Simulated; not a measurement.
Input:

Al$_{2}$O$_{3}$:
```
Al2O3
1.0
    2.37940     1.37375     4.33163
   -2.37940     1.37375     4.33163
    0.00000    -2.74750     4.33163
Al O
4 6
Direct
  0.35191   0.35191   0.35191
  0.14809   0.14809   0.14809
  0.64809   0.64809   0.64809
  0.85191   0.85191   0.85191
  0.55636   0.94364   0.25000
  0.25000   0.55636   0.94364
  0.94364   0.25000   0.55636
  0.44364   0.05636   0.75000
  0.75000   0.44364   0.05636
  0.05636   0.75000   0.44364
```

This is the r²SCAN-relaxed structure.

Problem. All from r²SCAN in a plane-wave PAW code, unless another level is named. Give the Bader charges.

Solution. Al +2.59, O -1.73 e.

Space group R-3c (corundum). The r²SCAN relaxation kept the symmetry of its start.

Potentials: the later of the program's two PAW sets.
